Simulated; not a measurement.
Input file for the program:

Input:
```yaml
crystal:
  lattice:
    - [0.0, 2.7186775448, 2.7186775448]
    - [2.7186775448, 0.0, 2.7186775448]
    - [2.7186775448, 2.7186775448, 0.0]
  atoms:
    - { symbol: Ce, position: [0.0, 0.0, 0.0] }
    - { symbol: O, position: [0.75, 0.75, 0.75] }
    - { symbol: O, position: [0.25, 0.25, 0.25] }
kpoints:
  mp_grid: { grid: [9, 9, 9] }
hamiltonian:
  xc: r2scan
  pseudopotentials: { kind: paw }
scf:
  occupations: { method: fixed }
elastic: { mode: relaxed_ion, stencil: two_point, amplitude: 0.005, f_tol: 0.0005 }
```

Output (shortened):

```
Pseudopotential: Ce, paw, valence charge 12
Pseudopotential: O, paw, valence charge 6
Functional definition: r2SCAN
Crystal: 3 atoms, lattice volume = 40.189 Å³
Basis set: ecut = 500 eV, 965 PW (Γ), exchange–correlation on 120×120×120 points (64 copies of the dense FFT grid, shifted against one another)
Bands: 16, of which v1, the nominal top of the filled ones, is band 12 counted from 1 (11 counted from 0)
Symmetry: 48 space group operations
Space group: Fm-3m (ITA 225), of the structure as read, at distance tolerance 3.4e-5 Å
k-points: 35 of 729
WARN: iter 2: σ=0 fill of 12 bands saw a band overlap (occupied 10.7461 eV > unoccupied 10.6781 eV) — on an unconverged iterate often a transient of an (band_overlap_at_count)
SCF 1 converged in 17 iterations: F = -7732.819100 eV  dr2 = 2.02e-14
Crystal: 3 atoms, lattice volume = 40.189 Å³
SCF 2 converged in 3 iterations: F = -7732.819100 eV  dr2 = 1.25e-15
Crystal: 3 atoms, lattice volume = 39.988 Å³
Symmetry: 16 space group operations
k-points: 75 of 729
SCF 3 converged in 12 iterations: F = -7732.817944 eV  dr2 = 1.86e-14
Crystal: 3 atoms, lattice volume = 40.390 Å³
Basis set: ecut = 500 eV, 973 PW (Γ), exchange–correlation on 120×120×120 points (64 copies of the dense FFT grid, shifted against one another)
SCF 4 converged in 9 iterations: F = -7732.817960 eV  dr2 = 3.17e-14
Crystal: 3 atoms, lattice volume = 40.188 Å³
Symmetry: 8 space group operations
k-points: 125 of 729
SCF 5 converged in 10 iterations: F = -7732.818909 eV  dr2 = 1.36e-14
relax step   1: F+E_penalty+E_count = -7732.81890945 eV  Δ(F+E_penalty+E_count) = +0.000e0 eV  max|allowed force component| = 6.403e-3 eV/Å  Δτ_max = 0.0000 Å  (10 SCF iters, accepted)
Crystal: 3 atoms, lattice volume = 40.188 Å³
SCF 6 converged in 9 iterations: F = -7732.818913 eV  dr2 = 1.89e-14
relax step   2: F+E_penalty+E_count = -7732.81891270 eV  Δ(F+E_penalty+E_count) = -3.243e-6 eV  max|allowed force component| = 2.192e-3 eV/Å  Δτ_max = 0.0008 Å  (9 SCF iters, accepted)
Crystal: 3 atoms, lattice volume = 40.188 Å³
SCF 7 converged in 8 iterations: F = -7732.818913 eV  dr2 = 7.32e-14
relax step   3: F+E_penalty+E_count = -7732.81891313 eV  Δ(F+E_penalty+E_count) = -4.305e-7 eV  max|allowed force component| = 1.306e-7 eV/Å  Δτ_max = 0.0002 Å  (8 SCF iters, accepted)
Crystal: 3 atoms, lattice volume = 40.188 Å³
SCF 8 converged in 2 iterations: F = -7732.818913 eV  dr2 = 9.33e-14
Crystal: 3 atoms, lattice volume = 40.188 Å³
SCF 9 converged in 10 iterations: F = -7732.818909 eV  dr2 = 6.47e-15
relax step   1: F+E_penalty+E_count = -7732.81890945 eV  Δ(F+E_penalty+E_count) = +0.000e0 eV  max|allowed force component| = 6.403e-3 eV/Å  Δτ_max = 0.0000 Å  (10 SCF iters, accepted)
Crystal: 3 atoms, lattice volume = 40.188 Å³
SCF 10 converged in 9 iterations: F = -7732.818913 eV  dr2 = 1.30e-14
relax step   2: F+E_penalty+E_count = -7732.81891313 eV  Δ(F+E_penalty+E_count) = -3.673e-6 eV  max|allowed force component| = 4.363e-7 eV/Å  Δτ_max = 0.0006 Å  (9 SCF iters, accepted)
Crystal: 3 atoms, lattice volume = 40.188 Å³
SCF 11 converged in 3 iterations: F = -7732.818913 eV  dr2 = 8.53e-16
SCF converged after 3 iterations
Free energy (F): -7732.819100 eV
Harris-Foulkes:  -7732.819100 eV  (|F-HF|=2.73e-12)
Internal energy: -7732.819100 eV  (E = F + TS)
E sigma→0 (E₀):  -7732.819100 eV
Fermi energy:    10.656601 eV
--- Per-component energies (eV) ---
  E_band       = 8.919783
  E_kinetic    = 743.465327
  E_local      = -928.936727  (includes V_loc(G=0)·N_el)
  E_nonlocal   = 24.596151
  E_hartree    = 331.313598
  E_xc         = -376.428938
  E_vxc        = -503.343996  (∫ρ·V_xc dr)
  E_paw        = -5805.799242  (= ΣΔE_a)
  E_vpaw       = -18.510731  (= ΣTr[D̂ρ^β])
  E_aug_tail   = 0.002068  (compensation charges beyond the density's cutoff)
  E_vtau       = 29.020496  (kinetic-family band-sum trace: ∫τ·v_τ [+ j·A + Jᵃ·Aᵃ] dr)
  E_ewald      = -1721.049831
  E_core_change = 0.018495  (= ΣΔE_core)
  E_smearing   =  0.000000  (= −TS)
  E_closure    = 0.000000  (closes the sum)
  Σ components = -7732.819100   (vs F -7732.819100, Δ=0.00e0)
--- Forces (eV/Å), atoms counted from 1 ---
  atom   1  Ce     0.00000000     0.00000000     0.00000000
  atom   2  O      0.00000000     0.00000000     0.00000000
  atom   3  O      0.00000000     0.00000000     0.00000000
  max |Σ_I F_I| component: 2.78e-17 eV/Å
--- Stress (GPa, compression-positive) ---
        0.000151       0.000000       0.000000
        0.000000       0.000151       0.000000
        0.000000       0.000000       0.000151
  P = ⅓ Tr σ = 0.0002 GPa (0.002 kbar)
--- Band table (eV; the first three rows and the last of 35) ---
  k-point 0: bands = ["-22.8594", "-6.5655", "-5.6777", "-4.6256", "-4.6256", "-4.6256", "6.8108", "6.8108", "6.8108", "10.1079", "10.1079", "10.1079", "13.3087", "13.3087", "13.3087", "13.4559"]
  k-point 1: bands = ["-22.8354", "-6.9742", "-5.7679", "-4.6537", "-4.6537", "-4.2030", "6.9263", "6.9263", "7.1217", "9.9944", "10.0612", "10.0612", "13.2968", "13.2968", "13.3098", "13.4722"]
  k-point 2: bands = ["-22.7738", "-7.6724", "-6.0141", "-4.7232", "-4.7232", "-3.4256", "7.2115", "7.2115", "7.8955", "9.7666", "9.9635", "9.9635", "13.2488", "13.2488", "13.3125", "13.4598"]
  k-point 34: bands = ["-22.5811", "-8.3195", "-7.9374", "-5.1877", "-3.2318", "-2.7034", "7.7735", "8.4305", "9.3296", "9.6592", "9.9218", "10.2266", "12.9781", "13.1185", "13.1292", "13.3510"]
--- Elastic constants: 2 strain directions × 2 members + reference (group order 48) ---
  dense FFT box of the reference and of every strained cell: 30×30×30
  strains applied: 11, 23; error gains: componentwise 1.00 (the most a stress slope's error grows in a printed constant), spectral 1.73 (1 for all six strains …
  C = ∂σ_k/∂η_j (tension-positive GPa; Voigt order 11 22 33 23 13 12):
       363.901    105.539    105.539      0.000      0.000      0.000
       105.539    363.901    105.539      0.000      0.000      0.000
       105.539    105.539    363.901      0.000      0.000      0.000
         0.000      0.000      0.000     55.216      0.000      0.000
         0.000      0.000      0.000      0.000     55.216      0.000
         0.000      0.000      0.000      0.000      0.000     55.216
  reference stress σ⁰ (GPa):      0.000      0.000      0.000      0.000      0.000      0.000
  moduli (Voigt/Reuss/Hill, GPa): K = 191.66/191.66/191.66   G = 84.80/71.62/78.21   E = 206.54   ν = 0.320
  mechanically stable: yes (min eigenvalue of sym C = 55.22 GPa)
  strain η (Voigt 11):  stress-route row diagonal C_11 = 363.90 GPa, energy-path curvature d²(F+E_count+ΔE)/dδ²/Ω₀ = 363.88 GPa
         δ    σ_11 (GPa)             F (eV)   n_scf  n_hpsi   n_pw
    -5.000e-3      -1.8382       -7732.8179444      12   37249   1026   relax 0 steps, max|allowed force component| 1.11e-16 eV/Å
     5.000e-3       1.8008       -7732.8179600       9   31357   1035   relax 0 steps, max|allowed force component| 1.11e-16 eV/Å
  strain η (Voigt 23):  stress-route row diagonal C_44 = 55.22 GPa, energy-path curvature d²(F+E_count+ΔE)/dδ²/Ω₀ = 55.18 GPa
         δ    σ_23 (GPa)             F (eV)   n_scf  n_hpsi   n_pw
    -5.000e-3      -0.2761       -7732.8189131       2   23516   1032   relax 3 steps, max|allowed force component| 1.31e-7 eV/Å
     5.000e-3       0.2761       -7732.8189131       3   32355   1032   relax 2 steps, max|allowed force component| 4.36e-7 eV/Å
```

Cost: about 100 core-seconds (a rough figure) on shared cores.

The r²SCAN relaxation started from a hypothetical brookite-type cell of CeO₂ and ended in the cubic fluorite structure (Fm-3m) used here; phonons on a q-mesh show no instability. The run is not spin-polarised. The volume moved by -22 % from that brookite-type start. The 4f shell is in the valence. No Hubbard U is applied. Scalar-relativistic: spin–orbit coupling is off unless named, which matters more the heavier the elements.

Potentials: the later of the program's two PAW sets.

The program is a plane-wave DFT code.
